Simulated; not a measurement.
NiO (nearly rock salt), relaxed and computed with several functionals (plane waves, PAW).

| functional | a (Å) | c (Å) | V (Å³/atom) | gap (eV) | ΔH_f (eV/atom) | B₀ by P(V) fit (GPa) | electron conductivity mass (mₑ) |
|---|---|---|---|---|---|---|---|
| PBE | ? | ? | ? | ? | ? | ? | ? |
| r²SCAN | 2.949 | 7.193 | 9.03 | 2.39 | -1.15 | 217 | 1.1 |
| PBEsol | 2.924 | 7.088 | 8.75 | 0.73 | -0.60 | 222 | 0.90 |

Problem. Complete the blanks.

Solution. 
- PBE, a (Å): 2.972
- PBE, c (Å): 7.231
- PBE, V (Å³/atom): 9.22
- PBE, gap (eV): 0.94
- PBE, ΔH_f (eV/atom): -0.61
- PBE, B₀ by P(V) fit (GPa): 193
- PBE, electron conductivity mass (mₑ): 0.95

Spin orders computed, not proven ground states: NiO, nearly rock salt with PBE antiferromagnetic; NiO, nearly rock salt with r²SCAN antiferromagnetic; NiO, nearly rock salt with PBEsol antiferromagnetic. All cells were relaxed under the symmetry of their starts (and spin orders); stability against distortions was not tested throughout. Cells of antiferromagnets are given as chemical subcells. No Hubbard U is applied.

Potentials: the earlier of the program's two PAW sets. The files were generated under PBE; for other functionals the program regenerates the frozen cores, and for LDA and PBEsol the local potential too.

The program is a plane-wave DFT code.

Formation energies count from the lowest solids of the elements computed at the same level, not from gases.
